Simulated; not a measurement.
CuCl (zinc blende, F-43m) under volume change, LDA in a plane-wave PAW code, scaled uniformly.

| V (Å³/atom) | E − E(relaxed) (meV/atom) | P (GPa) | gap on the k-mesh (eV) |
|---|---|---|---|
| 16.063 | 40.0 | 8.88 | 0.88 |
| 16.593 | 16.6 | 5.36 | 0.79 |
| 17.122 | 3.9 | 2.43 | 0.71 |
| 17.652 | 0.0 | -0.01 | 0.64 |
| 18.181 | 3.5 | -2.05 | 0.57 |
| 18.711 | 13.2 | -3.75 | 0.51 |
| 19.241 | 28.0 | -5.16 | 0.45 |

### Question
What does a third-order Birch–Murnaghan fit give for V₀, B₀ and B′?

### Answer
V₀ = 17.65 Å³/atom, B₀ = 74.4 GPa, B′ = 5.1.

### Question
How does the gap respond to pressure near equilibrium?

### Answer
dE_g/d ln V ≈ -2.3 eV, so dE_g/dP = −(dE_g/d ln V)/B₀ ≈ 31 meV/GPa (for the gap sampled on this mesh).

Symmetry was held in the LDA relaxation; phonons on a q-mesh show no instability. No spin polarisation was allowed.

Potentials: the earlier of the program's two PAW sets. The files were generated under PBE; for other functionals the program regenerates the frozen cores, and for LDA and PBEsol the local potential too.
